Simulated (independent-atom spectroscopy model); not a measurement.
X-ray reflectivity of Nb₂O₅ / La / In₂O₃ / SiO₂

Calculated: specular X-ray reflectivity by Parratt recursion with Névot-Croce roughness and Henke factors; no beam divergence or background; θ is the grazing angle of incidence, not 2θ. Photon energy 17479.3 eV; layers from the top.

```tsv
layer	density (g/cm³)	thickness (nm)	roughness of its top (nm)
Nb₂O₅	4.45	23.6	0.59
La	6.12	12.3	0.71
In₂O₃	6.65	16.1	0.62
SiO₂	2.2	substrate	0.79
```

```
θ (°)  log₁₀ R
 0.06     0.00
 0.07    -0.01
 0.08    -0.01
 0.09    -0.01
  0.1    -0.01
 0.11    -0.01
 0.12    -0.02
 0.13    -0.04
 0.14    -0.18
 0.15    -0.36
 0.16    -0.42
 0.17    -1.23
 0.18    -0.86
 0.19    -2.26
  0.2    -1.30
 0.21    -2.02
 0.22    -1.56
 0.23    -1.39
 0.24    -2.15
 0.25    -2.31
 0.26    -1.84
 0.27    -2.40
 0.28    -2.77
 0.29    -2.05
  0.3    -2.23
 0.31    -3.34
 0.32    -2.62
 0.33    -2.53
 0.34    -3.64
 0.35    -2.88
 0.36    -2.40
 0.37    -2.57
 0.38    -3.53
 0.39    -3.29
  0.4    -2.97
 0.41    -3.51
 0.42    -3.89
 0.43    -3.08
 0.44    -3.14
 0.45    -3.98
 0.46    -3.55
 0.47    -3.13
 0.48    -3.33
 0.49    -4.60
  0.5    -3.89
 0.51    -3.50
 0.52    -3.78
 0.53    -4.16
 0.54    -3.70
 0.55    -3.67
 0.56    -4.32
 0.57    -4.69
 0.58    -3.90
 0.59    -3.95
  0.6    -4.78
 0.61    -4.44
 0.62    -3.95
 0.63    -4.04
 0.64    -4.66
 0.65    -4.80
```

The reflectivity stays below one half from 0.15° on. Away from its ends the grid shows 14 minima deeper than 0.02 in log₁₀ R, and log₁₀ R is -4.8 at 0.65°. Above the critical angle this step would barely resolve the fastest fringes.
